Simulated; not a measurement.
Ta:
```xyz
2
Lattice="2.8686 0.0000 0.0000 -1.4343 2.4842 0.0000 0.0000 0.0000 5.0833" Properties=species:S:1:pos:R:3 pbc="T T T"
Ta     0.0000     1.6562     3.8125
Ta     1.4343     0.8281     1.2708
```

Relaxed with PBEsol. Special points in fractions of this cell's reciprocal vectors: Γ (0.000, 0.000, 0.000); M (0.500, 0.000, 0.000); K (0.333, 0.333, 0.000); A (0.000, 0.000, 0.500); L (0.500, 0.000, 0.500); H (0.333, 0.333, 0.500).

**Question.** List the band energies nearest the Fermi level at these points for the unnamed program at the PBEsol with spin–orbit coupling level (PAW).

**Answer.** In eV from the Fermi level; about four levels below and three above (degenerate sets whole), none deeper than 8.9 eV; points with the same levels are listed once.

```tsv
k	below	above
Γ	-4.97 -4.97 -0.53 -0.53	0.02 0.02 0.37 0.37
M	-0.41 -0.41 -0.37 -0.37	0.46 0.46 1.00 1.00
K	-0.64 -0.64 -0.50 -0.50	1.22 1.22 4.15 4.15
A	-1.17 -1.17 -1.17 -1.17	0.44 0.44 0.44 0.44
L	-2.36 -2.36 -2.36 -2.36	1.53 1.53 1.53 1.53
H	-0.76 -0.76 -0.41 -0.41	1.52 1.52 1.76 1.76
```

Space group P6_3/mmc (hcp (Mg type)). The start of the workflow was typed in or built on a structure type; the Crystallography Open Database copy checked does not list it. It is not the phase usual at ambient conditions (space group No. 229). The cell was relaxed with PBEsol under the symmetry of its start. At this level the phase is dynamically unstable (imaginary phonons). The run is not spin-polarised.

Potentials: the earlier of the program's two PAW sets. The files were generated under PBE; for other functionals the program regenerates the frozen cores, and for LDA and PBEsol the local potential too.
